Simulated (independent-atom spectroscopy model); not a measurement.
# Ion backscattering of Na₂CdSn

Material: Na₂CdSn, density 4.221 g/cm³ (from a cell in the Crystallography Open Database). Calculated for a thin film: kinematic factor at the mean atomic weight, Rutherford cross section in the laboratory frame with L'Ecuyer screening, area = atoms × cross section. Energy loss, isotope splitting and nuclear resonances are left out, resolution is ideal, and atoms about as light as the ion give no peak.

Input settings:

```yaml
task: "rbs"
elements: ["Na", "Cd", "Sn"]
counts: [2, 1, 1]
density: 4.221   # g/cm^3
ion: "He"
ion_energy: 2.0   # MeV
scattering_angle: 165   # deg
```

Conditions: 2 MeV ⁴He ions, scattering angle 165°.

```
energy (keV)  assignment  relative intensity  kinematic factor  cross section (b/sr)
        1001          Na                 9.2            0.5007                 0.153
        1739          Cd                92.2            0.8693                  3.06
        1752          Sn               100.0            0.8758                  3.31
```

Q: How do the shares of the listed intensity compare with the atomic fractions?

A: Sn: 49.7 % of the intensity, 25.0 % of the atoms; Cd: 45.8 % of the intensity, 25.0 % of the atoms; Na: 4.6 % of the intensity, 50.0 % of the atoms. The Rutherford cross section grows roughly as Z².
